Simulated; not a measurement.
Geometry optimisation: input, command and trajectory.

```yaml
crystal:
  lattice:
    - [1.5201422807, 0.877654555, 7.0466305719]
    - [-1.5201422807, 0.877654555, 7.0466305719]
    - [0.0, -1.75530911, 7.0466305719]
  atoms:
    - { symbol: P, position: [0.4, 0.4, 0.4] }
    - { symbol: P, position: [0.6, 0.6, 0.6] }
    - { symbol: "N", position: [0.0, 0.0, 0.0] }
    - { symbol: "N", position: [0.2095, 0.2095, 0.2095] }
    - { symbol: "N", position: [0.7905, 0.7905, 0.7905] }
basis:
  ecutwfc: 420
kpoints:
  mp_grid: { grid: [6, 6, 6] }
hamiltonian:
  xc: pbe
scf:
  occupations: { method: gaussian, width: 0.1 }
  lower_state_search: "off"
output:
  forces: true
  stress: true
  eigenvalues: true
relax:
  adjacent_minimum: "off"
  f_tol: 0.04
  max_steps: 70
  cell: { stress_tol: 0.4 }
```

```bash
dft run input.yaml --threads 1 --pin off --max-ram 2560MiB --backend cpu --events-out ev --progress --plain --runs-dir out
```

Computed with DFT PBE, scalar-relativistic, plane waves, PAW.

Of 14 frames 10 are shown, positions in Å and forces in eV/Å; the SCF threshold varies from step to step. Steps run on the plane waves of an earlier cell, with a Pulay correction in the pressure. The basis is chosen afresh for the last frame, the zero of the energies, and at times for earlier ones too; energy and pressure step there, also at an unchanged geometry. The end is built of layers, and without a dispersion correction their distances are poorly fixed.

```xyz
5
Lattice="1.5201 0.8777 7.0466 -1.5201 0.8777 7.0466 0.0000 -1.7553 7.0466" Properties=species:S:1:pos:R:3:forces:R:3 pbc="T T T" step=1 free_energy_over_end_meV_per_atom=957.20 pressure_GPa=-33.40
P     0.0000    0.0000    8.4560    0.0000    0.0000    3.5578
P     0.0000    0.0000   12.6839    0.0000    0.0000   -3.5578
N     0.0000    0.0000    0.0000    0.0000    0.0000    0.0000
N     0.0000    0.0000    4.4288    0.0000    0.0000    5.5499
N     0.0000    0.0000   16.7111    0.0000    0.0000   -5.5499
5
Lattice="1.4976 0.8646 6.7860 -1.4976 0.8646 6.7860 0.0000 -1.7293 6.7860" Properties=species:S:1:pos:R:3:forces:R:3 pbc="T T T" step=2 free_energy_over_end_meV_per_atom=439.89 pressure_GPa=-31.11
P     0.0000    0.0000    8.1630    0.0000    0.0000    1.4391
P     0.0000    0.0000   12.1950    0.0000    0.0000   -1.4391
N     0.0000    0.0000    0.0000    0.0000    0.0000    0.0000
N     0.0000    0.0000    4.4509    0.0000    0.0000    3.2717
N     0.0000    0.0000   15.9071    0.0000    0.0000   -3.2717
5
Lattice="1.3659 0.7886 6.7401 -1.3659 0.7886 6.7401 0.0000 -1.5772 6.7401" Properties=species:S:1:pos:R:3:forces:R:3 pbc="T T T" step=4 free_energy_over_end_meV_per_atom=38.55 pressure_GPa=14.53
P     0.0000    0.0000    7.9844    0.0000    0.0000    0.9427
P     0.0000    0.0000   12.2359    0.0000    0.0000   -0.9427
N     0.0000    0.0000    0.0000    0.0000    0.0000    0.0000
N     0.0000    0.0000    4.7416    0.0000    0.0000   -0.3153
N     0.0000    0.0000   15.4787    0.0000    0.0000    0.3153
5
Lattice="1.3878 0.8013 7.0822 -1.3878 0.8013 7.0822 0.0000 -1.6025 7.0822" Properties=species:S:1:pos:R:3:forces:R:3 pbc="T T T" step=5 free_energy_over_end_meV_per_atom=7.94 pressure_GPa=-1.21
P     0.0000    0.0000    8.3948    0.0000    0.0000   -0.5300
P     0.0000    0.0000   12.8519    0.0000    0.0000    0.5300
N     0.0000    0.0000    0.0000    0.0000    0.0000    0.0000
N     0.0000    0.0000    5.0184    0.0000    0.0000   -0.2206
N     0.0000    0.0000   16.2283    0.0000    0.0000    0.2206
5
Lattice="1.3797 0.7966 7.4497 -1.3797 0.7966 7.4497 0.0000 -1.5932 7.4497" Properties=species:S:1:pos:R:3:forces:R:3 pbc="T T T" step=7 free_energy_over_end_meV_per_atom=1.45 pressure_GPa=0.89
P     0.0000    0.0000    8.7503    0.0000    0.0000    0.0279
P     0.0000    0.0000   13.5988    0.0000    0.0000   -0.0279
N     0.0000    0.0000    0.0000    0.0000    0.0000    0.0000
N     0.0000    0.0000    5.3812    0.0000    0.0000   -0.0368
N     0.0000    0.0000   16.9680    0.0000    0.0000    0.0368
5
Lattice="1.3805 0.7970 7.5146 -1.3805 0.7970 7.5146 0.0000 -1.5941 7.5146" Properties=species:S:1:pos:R:3:forces:R:3 pbc="T T T" step=8 free_energy_over_end_meV_per_atom=1.52 pressure_GPa=0.11
P     0.0000    0.0000    8.8174    0.0000    0.0000    0.0562
P     0.0000    0.0000   13.7263    0.0000    0.0000   -0.0562
N     0.0000    0.0000    0.0000    0.0000    0.0000    0.0000
N     0.0000    0.0000    5.4403    0.0000    0.0000    0.0341
N     0.0000    0.0000   17.1034    0.0000    0.0000   -0.0341
5
Lattice="1.3806 0.7971 7.5449 -1.3806 0.7971 7.5449 0.0000 -1.5941 7.5449" Properties=species:S:1:pos:R:3:forces:R:3 pbc="T T T" step=10 free_energy_over_end_meV_per_atom=0.99 pressure_GPa=0.17
P     0.0000    0.0000    8.8488    0.0000    0.0000   -0.0310
P     0.0000    0.0000   13.7859    0.0000    0.0000    0.0310
N     0.0000    0.0000    0.0000    0.0000    0.0000    0.0000
N     0.0000    0.0000    5.4730    0.0000    0.0000   -0.0313
N     0.0000    0.0000   17.1617    0.0000    0.0000    0.0313
5
Lattice="1.3799 0.7967 7.6708 -1.3799 0.7967 7.6708 0.0000 -1.5934 7.6708" Properties=species:S:1:pos:R:3:forces:R:3 pbc="T T T" step=11 free_energy_over_end_meV_per_atom=1.08 pressure_GPa=0.11
P     0.0000    0.0000    8.9748    0.0000    0.0000    0.0064
P     0.0000    0.0000   14.0377    0.0000    0.0000   -0.0064
N     0.0000    0.0000    0.0000    0.0000    0.0000    0.0000
N     0.0000    0.0000    5.5970    0.0000    0.0000   -0.0069
N     0.0000    0.0000   17.4156    0.0000    0.0000    0.0069
5
Lattice="1.3798 0.7966 7.7866 -1.3798 0.7966 7.7866 0.0000 -1.5932 7.7866" Properties=species:S:1:pos:R:3:forces:R:3 pbc="T T T" step=13 free_energy_over_end_meV_per_atom=0.64 pressure_GPa=0.06
P     0.0000    0.0000    9.0912    0.0000    0.0000    0.0023
P     0.0000    0.0000   14.2687    0.0000    0.0000   -0.0023
N     0.0000    0.0000    0.0000    0.0000    0.0000    0.0000
N     0.0000    0.0000    5.7117    0.0000    0.0000   -0.0045
N     0.0000    0.0000   17.6482    0.0000    0.0000    0.0045
5
Lattice="1.3798 0.7966 7.7866 -1.3798 0.7966 7.7866 0.0000 -1.5932 7.7866" Properties=species:S:1:pos:R:3:forces:R:3 pbc="T T T" step=14 free_energy_over_end_meV_per_atom=0.00 pressure_GPa=0.16
P     0.0000    0.0000    9.0912    0.0000    0.0000    0.0018
P     0.0000    0.0000   14.2687    0.0000    0.0000   -0.0018
N     0.0000    0.0000    0.0000    0.0000    0.0000    0.0000
N     0.0000    0.0000    5.7117    0.0000    0.0000   -0.0039
N     0.0000    0.0000   17.6482    0.0000    0.0000    0.0039
```

The start puts this composition into another compound's structure type, which needn't suit it. At the end the space group is R-3m (tolerance 0.05 Å).

The run took 32 s on 1 thread of Intel(R) Xeon(R) Platinum 8259CL CPU @ 2.50GHz (Skylake/Cascade Lake), on a shared host, peak memory 0.4 GiB.

The k mesh is coarse. 